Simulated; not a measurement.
Values for one crystal, relaxed and computed with DFT-PBE+D3(BJ) with PAW potentials; other levels are named.

- Volume per atom = 11.43 Å³
- Electronic character = metallic (no gap)
- Formation energy from the elements (no fitted shifts) = 0.48 eV/atom
- Density of states at the Fermi level = 0.60 states/eV per atom (mean over ±0.08 eV)

**Question.** Pick the material that matches.
A) EuSnSe2, P-3m1 (Se on 2d, Sn on 1a, Eu on 1b)
B) SnO, P4/nmm (Sn on 2c, O on 2a)
C) MoN2, R3m (Mo on 3a, N on 3a, N on 3a)
D) EuMoS2, P6_3/mmc (S on 4f, Mo on 2d, Eu on 2a)

**Answer.** C, MoN2, R3m (Mo on 3a, N on 3a, N on 3a)

The start of the workflow was typed in or built on a structure type; neither database checked (COD, Materials Project) lists it. Its standing as an ambient phase is unchecked. Symmetry was held in the PBE+D3(BJ) relaxation; its stability against distortions is not shown here. The final state is ferromagnetic, the only order run, not a proven ground state. The cell computed holds one magnetic atom, so no antiferromagnetic order was within reach. Its formation energy is positive at this level, so the cell may be metastable or incomplete. No Hubbard U is applied. The references are the lowest solids computed at this level, not always the standard phases (solids in place of the gases). Spin–orbit coupling is left out wherever it is not named.

Potentials: the later of the program's two PAW sets.
